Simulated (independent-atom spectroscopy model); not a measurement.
Simulated survey. Each area is atoms × Dirac-Hartree-Slater cross section × dipole angular factor (unpolarised light) × TPP-2M mean free path, with flat transmission and tabulated elemental binding energies, so there are no chemical shifts. The TPP-2M gap parameter is set to 0, which shortens the paths if the solid is an insulator. Listed are full shells bound by more than 14 eV, with kinetic energy above 150 eV and area above 1 % of the strongest (a doublet is listed only if both partners pass the cuts on binding and kinetic energy, and then whole if its stronger partner passes 1 %); Auger lines and the 2s levels of N, O and F are left out, and shallow levels are bands in real solids. Conditions: photon energy 1253.6 eV, 60° between source and analyser; density 7.912 g/cm³.

Task: Every element of the compound shows at least one peak. Which elements are present, and in what ratio?

```
binding energy (eV)  relative intensity
               14.8                 2.9
               17.0                 1.4
               24.1                 5.4
               30.3                 1.5
               30.3                 2.5
               52.0                 2.8
               89.9                25.6
               92.6                17.7
              178.6                17.3
              182.4                68.9
              191.2                46.9
              192.0                 8.2
              253.5                 6.8
              339.7                33.4
              388.7                13.2
              480.5                11.1
              532.0                49.9
              780.5               100.0
              795.7                67.1
```

In this model the signal per atom, relative to the largest, is 1.00 for the peak at 780.5, 0.517 for the peak at 182.4, 0.166 for the peak at 532.0.

Result: Ba₃Yb₄O₉. Assignments: 14.8 Ba 5p3/2, 17.0 Ba 5p1/2, 24.1 Yb 5p3/2, 30.3 Ba 5s, 30.3 Yb 5p1/2, 52.0 Yb 5s, 89.9 Ba 4d5/2, 92.6 Ba 4d3/2, 178.6 Ba 4p3/2, 182.4 Yb 4d5/2, 191.2 Yb 4d3/2, 192.0 Ba 4p1/2, 253.5 Ba 4s, 339.7 Yb 4p3/2, 388.7 Yb 4p1/2, 480.5 Yb 4s, 532.0 O 1s, 780.5 Ba 3d5/2, 795.7 Ba 3d3/2. Intensity over signal per atom gives Ba 100.0/1.00 ≈ 100, Yb 68.9/0.517 ≈ 130, O 49.9/0.166 ≈ 300, in the ratio 3 : 4 : 9.
